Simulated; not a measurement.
PaIr2, relaxed from a AlB2-type start to space group Cmmm (read at 0.02 Å)

Computed with an electronic-structure code (plane waves, PAW, 420 eV cutoff): PBE+U (U_eff = 3 eV on Pa 5f), scalar-relativistic, collinear spin, Γ-centred 8×8×8 mesh, 0.05 eV Gaussian smearing; PAW files: the program's generated set soft_2.

```cif
data_structure
_symmetry_space_group_name_H-M 'P 1'
_symmetry_Int_Tables_number 1
_cell_length_a 4.3078
_cell_length_b 4.3078
_cell_length_c 3.8691
_cell_angle_alpha 90.000
_cell_angle_beta 90.000
_cell_angle_gamma 118.199
_cell_volume 63.28
loop_
_atom_site_label
_atom_site_type_symbol
_atom_site_fract_x
_atom_site_fract_y
_atom_site_fract_z
_atom_site_occupancy
Pa1 Pa 0.00000 0.00000 0.00000 1
Ir1 Ir 0.33164 0.66836 0.50000 1
Ir2 Ir 0.66836 0.33164 0.50000 1
```

This is a trial structure made by placing the elements on a prototype's sites, so it needn't be the stable form.

Magnetic state: ferromagnetic, site spin moments Pa 0.89; Ir -0.11 μB.

Which orbitals carry the states at the Fermi level, and how many states are there?

Within 0.1 eV of it: Ir 5d 55 %, Pa 6d 20 %, Pa 5f 17 % (shares among the projected shells; no valence p shell of Ir is among them; no valence p shell of Pa is among them). The density of states at the Fermi level is about 1.6 states/eV per cell, averaged over 0.3 eV.

Density of states (tetrahedra, averaged over 0.3 eV; states/eV per cell of 3 atoms; energy in eV from the Fermi level; projections on Löwdin-orthogonalised atomic orbitals, summed over sites):

```csv
E,total,Ir 5d up,Ir 5d down,Pa 5f up,Pa 5f down,Pa 6d down
-6.70,0.4,0.0,0.0,0.0,0.0,0.0
-6.40,0.7,0.1,0.1,0.0,0.0,0.0
-6.10,1.6,0.3,0.3,0.0,0.0,0.2
-5.80,1.8,0.4,0.4,0.0,0.0,0.2
-5.50,1.7,0.5,0.5,0.0,0.0,0.2
-5.20,2.3,0.7,0.7,0.0,0.0,0.1
-4.90,2.6,0.9,0.9,0.0,0.0,0.1
-4.60,5.2,1.9,2.0,0.1,0.0,0.3
-4.30,7.1,2.7,2.8,0.1,0.0,0.4
-4.00,3.9,1.6,1.5,0.1,0.0,0.2
-3.70,4.2,1.7,1.8,0.1,0.0,0.2
-3.40,3.2,1.2,1.3,0.0,0.0,0.2
-3.10,2.9,1.0,1.0,0.0,0.0,0.2
-2.80,3.4,1.2,1.2,0.1,0.0,0.3
-2.50,5.2,1.7,1.7,0.1,0.0,0.5
-2.20,4.8,1.6,1.7,0.1,0.0,0.5
-1.90,3.5,1.3,1.1,0.3,0.0,0.3
-1.60,4.2,1.3,1.1,0.8,0.1,0.2
-1.30,4.6,1.3,1.7,0.7,0.1,0.2
-1.00,3.7,1.2,1.4,0.5,0.1,0.2
-0.70,4.8,1.6,2.0,0.4,0.1,0.2
-0.40,2.5,0.8,1.0,0.3,0.1,0.1
-0.10,1.8,0.8,0.3,0.3,0.0,0.1
0.20,2.0,0.6,0.2,0.2,0.0,0.3
0.50,2.4,0.4,0.3,0.2,0.1,0.6
0.80,2.6,0.3,0.3,0.4,0.2,0.5
1.10,3.9,0.6,0.6,1.0,0.5,0.5
1.40,5.9,0.6,1.0,2.1,1.0,0.5
1.70,8.5,0.7,0.4,4.3,1.5,0.7
2.00,12.1,0.6,0.3,6.0,4.0,0.5
2.30,12.1,0.7,0.5,3.1,6.9,0.3
```

With a Hubbard U or exact exchange the result depends on the state in which the open shell ends, and a lower one can't be excluded. No spin–orbit coupling, a notable omission for heavy elements. Site moments are of spin, integrated over atomic spheres. Outside insulating oxides and halides a U of this size tends to overlocalise the f electrons and swell the cell by several per cent or more; the magnetism that it makes in a metal isn't a prediction either. The moments were started parallel, and the real magnetic order may be another.

Timing: the run behind this (3 atoms in its input, 2 SCF iterations) took 67 s (wall time) on 2 threads (processor not recorded). The program was a development build.
